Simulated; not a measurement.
Ge3N4:
Space group P6₃/m (No. 176); a = b = 8.057 Å, c = 3.085 Å, α = β = 90.00°, γ = 120.00°

| atom | site | symmetry | x | y | z |
|---|---|---|---|---|---|
| Ge | 6h | m.. | 0.2372 | 0.4066 | 0.2500 |
| N | 6h | m.. | 0.3304 | 0.0258 | 0.2500 |
| N | 2c | -6.. | 0.3333 | 0.6667 | 0.2500 |

Relaxed at zero pressure with the unnamed program at the PBEsol level (PAW).

Question: The volume is raised by 6 % and shape and atoms relax at that volume. What pressure results, and how do the axes share the change?

Answer: -9.6 GPa; a 2.1 %, b 2.1 %, c 1.8 %; the energy rises by 24 meV/atom.

Question: The gap sampled on the k-mesh is 2.09 eV before. And after?

Answer: 1.45 eV.

Question: Give the new structure.

Answer: 
Space group P6₃/m (No. 176); a = 8.223 Å, b = 8.223 Å, c = 3.139 Å, α = 90.00°, β = 90.00°, γ = 120.00°

```json
[
 {"atom": "Ge", "site": "6h", "symmetry": "m..", "x": "0.2323", "y": "0.4063", "z": "0.2500"},
 {"atom": "N", "site": "6h", "symmetry": "m..", "x": "0.3315", "y": "0.0304", "z": "0.2500"},
 {"atom": "N", "site": "2c", "symmetry": "-6..", "x": "0.3333", "y": "0.6667", "z": "0.2500"}
]
```

The phase is kept; no other phase was compared at this pressure.

Space group P6_3/m. Symmetry was held in the PBEsol relaxation. Spin–orbit coupling is left out wherever it is not named.

Potentials: the later of the program's two PAW sets.
